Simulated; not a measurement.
Relaxed candidate structures of GaCuSe2:

A. P1 (No. 1), aP8; a = 5.6600 Å, b = 5.9458 Å, c = 6.6487 Å, α = 65.08°, β = 76.95°, γ = 65.95°; Cu 1a (0.676, 0.567, 0.006); Cu 1a (0.181, 0.337, 0.997); Ga 1a (0.590, 0.718, 0.434); Ga 1a (0.885, 0.920, 0.439); Se 1a (0.965, 0.804, 0.823); Se 1a (0.937, 0.342, 0.338); Se 1a (0.287, 0.857, 0.162); Se 1a (0.567, 0.378, 0.806)

B. P4₂/mmc (No. 131), tP8; a = 4.202 Å, b = 4.202 Å, c = 9.442 Å, α = 90.00°, β = 90.00°, γ = 90.00°; Cu 2e (0.000, 0.000, 0.250); Ga 2c (0.000, 0.500, 0.000); Se 4i (0.500, 0.000, 0.130)

C. I-42d (No. 122), tI16, chalcopyrite type; a = b = 5.571 Å, c = 11.072 Å, α = β = γ = 90.00°; Cu 4a (0.000, 0.000, 0.000); Ga 4b (0.000, 0.000, 0.500); Se 8d (0.250, 0.258, 0.375)

D. P4₂/nmc, origin choice 1 (No. 137), tP8; a = 4.9734 Å, b = 4.9734 Å, c = 5.7905 Å, α = 90.00°, β = 90.00°, γ = 90.00°; Cu 2b (0.000, 0.000, 0.500); Ga 2a (0.000, 0.000, 0.000); Se 4d (0.500, 0.000, 0.119)

Task: Put the candidates in order of energy per atom, lowest first, for PBEsol (plane waves to 420 eV, PAW, scalar-relativistic).

Result: C (reference, the lowest among the structures calculated here), A (+0.28 eV/atom), D (+0.40 eV/atom), B (+0.46 eV/atom)

Each run could gain symmetry but not lose that of its start, so entries can be saddle points. From databases, or of a type measured for this composition: I-42d, tI16, chalcopyrite type; the others are generated cells (placed on structure types, drawn at random, substituted or restacked) that were not matched to a known phase here. Static energies at zero pressure. No spin polarisation in the result.
